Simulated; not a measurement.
hypothetical ZrPbO₃ (space group R3c)

```
ZrPbO3
1.0
    2.92144     1.68669     4.80943
   -2.92144     1.68669     4.80943
    0.00000    -3.37338     4.80943
Pb Zr O
2 2 6
Direct
  0.71491   0.71491   0.71491
  0.21491   0.21491   0.21491
  0.98503   0.98503   0.98503
  0.48503   0.48503   0.48503
  0.79266   0.26501   0.69211
  0.26501   0.69211   0.79266
  0.69211   0.79266   0.26501
  0.29266   0.19211   0.76501
  0.19211   0.76501   0.29266
  0.76501   0.29266   0.19211
```

A phonon eigenvector at Γ is frozen into this cell: atom i moves by Q times the vector below, so Q is the largest atomic displacement, in Å. The cell is held. It is one choice among 2 degenerate patterns.

| atom | x | y | z |
|---|---|---|---|
| Pb1 | -0.002 | -0.004 | 0.000 |
| Pb2 | -0.002 | 0.004 | 0.000 |
| Zr3 | 0.013 | 0.115 | 0.000 |
| Zr4 | 0.013 | -0.115 | 0.000 |
| O5 | 0.357 | -0.232 | 0.299 |
| O6 | -0.358 | -0.181 | 0.263 |
| O7 | -0.046 | -0.826 | -0.562 |
| O8 | -0.046 | 0.826 | 0.562 |
| O9 | -0.358 | 0.181 | -0.263 |
| O10 | 0.357 | 0.232 | -0.299 |

These are PBEsol (plane waves to 420 eV, PAW, scalar-relativistic) values and carry that method's errors. k mesh 7×7×7 (Γ-centred), Fermi-Dirac smearing 0.05 eV. Energies are smeared free energies. Spin-orbit coupling is left out, though Pb is heavy. ZrPbO3 is run without spin polarisation. ZrPbO3 was placed on the given prototype; in this space group it isn't among the measured cells at hand, so it is a hypothetical phase, unless it forms under other conditions; the measured ambient cells at hand have space group No. 55. ZrPbO3 was relaxed with its symmetry unable to fall. ΔE is measured from the undisplaced structure.

```
Q (Å)   ΔE (meV/cell)
------  -------------
-0.180            954
-0.150       withheld
-0.120            405
-0.090            224
-0.060             99
-0.030             24
0.000               0
0.030              24
0.060              99
0.090             224
0.120             405
0.150        withheld
0.180             954
```

### Question
Fit an even polynomial form (powers 2, 4) to the given rows and predict ΔE at Q = 0.150.

### Answer
Least squares on the 11 given rows: ΔE = (27080)·Q² + (72970)·Q⁴, in meV/cell with Q in Å; root-mean-square residual 0.3 meV/cell. At 0.150 the fit gives 646 meV/cell; the calculation gives 647 meV/cell, so the interpolation is off by -1 (-0.2 %). The quadratic term alone would give 609 meV/cell.

(A displaced cell: forces are minus the slopes of the energy, force constants its curvatures, and phonons follow from these.)
